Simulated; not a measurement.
ZrSe2:
```
CELL_PARAMETERS angstrom
      1.82804     1.05542     6.29585
     -1.82804     1.05542     6.29585
      0.00000    -2.11084     6.29585
ATOMIC_POSITIONS crystal
  Zr 0.99973 0.99973 0.99973
  Se 0.24406 0.24406 0.24406
  Se 0.42292 0.42292 0.42292
```

Relaxed with PBE+D3(BJ). Special points in fractions of this cell's reciprocal vectors: Γ (0.000, 0.000, 0.000); T (0.500, 0.500, 0.500); H2 (0.815, 0.185, 0.500); H0 (0.500, -0.185, 0.185); L (0.500, 0.000, 0.000); S0 (0.343, -0.343, 0.000); S2 (0.657, 0.000, 0.343); F (0.500, 0.000, 0.500).

Problem. List the band energies nearest the Fermi level at these points for DFT-PBE+D3(BJ) with PAW potentials.

Solution. In eV from the Fermi level; about four levels below and three above (degenerate sets whole), none deeper than 8.9 eV; points with the same levels are listed once.

| k | below | above |
|---|---|---|
| Γ | -1.88 -1.88 -1.08 -1.08 | 0.28 1.01 2.80 2.80 |
| T | -1.95 -1.95 -0.95 -0.95 | 1.66 2.84 2.84 |
| H2 | -3.38 -3.03 -2.42 -1.32 | 0.79 2.24 3.60 |
| L | -3.22 -2.48 -0.94 -0.94 | 0.07 2.99 3.25 |
| S0 | -3.41 -3.05 -2.32 -1.38 | 0.81 2.21 3.62 |
| F | -2.93 -2.23 -1.59 -1.34 | 0.08 2.93 3.28 |

Space group R3m. A made-up cell: these elements were put on the sites of a structure type; neither database checked (COD, Materials Project) lists it. COD files the formula under space group No. 164. Its standing as an ambient phase is unchecked. The cell was relaxed with PBE+D3(BJ) under the symmetry of its start; whether a distortion lowers the energy is not shown. No spin polarisation was allowed. Spin–orbit coupling is left out wherever it is not named.

Potentials: the earlier of the program's two PAW sets.
